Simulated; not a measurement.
## Is this Ti4HBr stable against decomposition?

The calculation used DFT PBE, scalar-relativistic, plane waves, PAW. All cells share a 420 eV cutoff and Γ-centred k meshes spaced at most about 0.3 Å⁻¹ (about 0.25 or finer for metals, 2π included). Spin is collinear in cells that carry moments; the others ran without spin or lost their moments.

Energies over the elements count from the elements' standard structures at the same level (H₂ as a molecule), with no fitted energy shifts. The references include crystalline Br.

All energies are static (0 K, no zero-point motion). Weakly bound directions are ill-defined at this level, which has no dispersion term (TiBr3 P-1). In such compounds of Ti a zero gap at this level may well be an artefact, since no Hubbard U is applied. The reference form of Br is held partly by dispersion forces, which this level lacks. With hydrogen, zero-point motion can shift formation energies by some tens of meV/atom. The magnetic state reached may not be the lowest.

The competitors are the elements and 10 reference phases of this chemical system (from databases or known types, among them HBr, Ti2H3, Ti4H3, Ti4H5, Ti4H7, TiBr2, TiBr3, TiBr4), relaxed at the same level; some compounds that the Crystallography Open Database lists (Ti7Br16) aren't among them, so the margin is a lower bound.

The candidate was reached from: a relaxed cell, shaken at random and relaxed again.

```yaml
crystal:
  lattice:
    - [3.09312, 0.00000, 0.00000]
    - [0.00000, 11.81882, 0.00000]
    - [-0.04432, 0.00000, 4.94608]
  atoms:
    - { symbol: Ti, position: [0.28682, 0.83983, 0.13114] }
    - { symbol: Ti, position: [0.14890, 0.43708, 0.41878] }
    - { symbol: Ti, position: [0.34264, 0.55442, 0.88934] }
    - { symbol: Ti, position: [0.18054, 0.14806, 0.67454] }
    - { symbol: Ti, position: [0.85110, 0.93708, 0.58122] }
    - { symbol: Ti, position: [0.71318, 0.33983, 0.86886] }
    - { symbol: Ti, position: [0.81946, 0.64806, 0.32546] }
    - { symbol: Ti, position: [0.65736, 0.05442, 0.11066] }
    - { symbol: H, position: [0.85460, 0.51273, 0.10542] }
    - { symbol: H, position: [0.14540, 0.01273, 0.89458] }
    - { symbol: Br, position: [0.32778, 0.75827, 0.65470] }
    - { symbol: Br, position: [0.67222, 0.25827, 0.34530] }
```

**Question.** Is it stable, and against what?

**Answer.** Not stable. Its formation energy is -0.121 eV/atom. The lowest competing mixture at this composition is this:

```json
{"phase": "Ti", "space group": "-", "source": "element", "share of atoms": "0.5278", "ΔE_f (eV/atom)": "-0.0055"}
{"phase": "TiBr3", "space group": "P-1 (No. 2)", "source": "COD", "share of atoms": "0.2222", "ΔE_f (eV/atom)": "-1.231"}
{"phase": "TiH2", "space group": "I4/mmm (No. 139)", "source": "Materials Project", "share of atoms": "0.2500", "ΔE_f (eV/atom)": "-0.494"}
```

The lowest database cell of Ti (-0.0055) lies slightly below the reference, hence the non-zero entry.

The mixture lies at -0.400 eV/atom, and the candidate lies at least 0.28 eV/atom above it. The candidate matches no cell in the subsets of the Crystallography Open Database and the Materials Project at hand. A phase this far over the hull is unlikely to be made.
